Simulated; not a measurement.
With DFT-PBEsol with PAW potentials, C in the trigonal phase (R-3m; C on 6c, C on 6c, C on 6c) relaxes to a = 2.503 Å, c = 18.638 Å. C on 6c has 4 nearest neighbours from 1.54 Å (tetrahedral); C on 6c has 4 nearest neighbours from 1.54 Å (tetrahedral); C on 6c has 4 nearest neighbours from 1.54 Å (tetrahedral).

It is gapped at this level: 4.39 eV (indirect). The screened hybrid HSE06 puts the gap at 5.68 eV. Electrons at the band edge weigh 0.21, 0.95, 2.7 mₑ (principal values).

The bulk modulus is 450 GPa. The relaxed-ion elastic constants in GPa are C11 = 1200, C12 = 107, C13 = 34.4, C14 = 17.5, C33 = 1290, C44 = 474. The elastic constants imply a Debye temperature near 2240 K. Perturbation theory gives ε∞ = 5.74 (xx = yy), 6.00 (zz). The highest mode at Γ lies at 1309 cm⁻¹.

The start of the workflow was typed in or built on a structure type; the Crystallography Open Database files this formula in space group No. 166, but the cells were not matched. It is not the phase usual at ambient conditions (space group No. 194, 227). The cell was relaxed with PBEsol under the symmetry of its start; of distortions, only those at the zone centre were tested.

Potentials: the later of the program's two PAW sets.
